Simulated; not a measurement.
ZnO (rock salt, space group No. 225) at seven volumes, DFT-LDA with PAW potentials, scaled uniformly. One row is withheld.

| V (Å³/atom) | P (GPa) | gap on the k-mesh (eV) |
|---|---|---|
| 8.505 | 24.22 | 1.66 |
| 8.785 | 14.77 | 1.47 |
| 9.066 | 6.78 | 1.30 |
| 9.346 | 0.01 | 1.14 |
| 9.626 | -5.72 | 0.99 |
| 9.907 | -10.57 | 0.85 |
| 10.187 | ? | ? |

Problem. Fit the shown pressures and predict the withheld one.

Solution. P = (3/2)B₀(x^(7/2) − x^(5/2))[1 + (3/4)(B′ − 4)(x − 1)] with x = (V₀/V)^(2/3). Least squares on the six rows gives V₀ = 9.347 Å³/atom, B₀ = 207 GPa, B′ = 4.53. At V = 10.187, x = 0.9442 and P = -14.67 GPa. The run itself gave -14.69 GPa.

Problem. Do the same for the gap.

Solution. A parabola in y = ln(V/V₀) gives E_g = 1.14 + (-5.2)y + (4)y² eV; at y = 0.0861 that is 0.72 eV. The run gave 0.72 eV.

Space group Fm-3m (rock salt). This is a known high-pressure phase of the composition, computed here without temperature. The cell at 9.346 Å³/atom was relaxed to zero pressure with LDA under the symmetry of its start, and the other volumes are scaled from it; phonons on a q-mesh at that volume show no instability.

Potentials: the later of the program's two PAW sets.
